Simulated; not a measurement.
Values for one crystal, relaxed and computed with plane-wave PAW LDA; other levels are named.

```yaml
volume_per_atom: 13.90 Å³
band_gap: 3.91 eV (indirect)
electron_effective_mass: 0.43, 0.43, 2.2 mₑ (principal values)
Formation energy from the elements (no fitted shifts): -3.54 eV/atom
smallest_direct_gap_on_the_standard_path: 4.12 eV
conduction_band_minimum: at Γ
valence_band_maximum: at M
```

**Question.** Which compound is it?
A) SnO, Pmn2_1 (Sn on 2a, O on 2a)
B) ZrO2, anatase
C) HgO, P3_121 (Hg on 3b, O on 3a)
D) CeO2, fluorite

**Answer.** B, ZrO2, anatase

Space group I4_1/amd (anatase). The first step of the workflow began from a Materials Project structure, measured or hypothetical; the Crystallography Open Database copy checked does not list it. It is not the phase usual at ambient conditions (space group No. 14). The cell was relaxed with LDA under the symmetry of its start; its stability against distortions is not shown here. No spin polarisation was allowed. The references are the lowest solids computed at this level, not always the standard phases (solids in place of the gases). Spin–orbit coupling is left out wherever it is not named.

Potentials: the later of the program's two PAW sets.
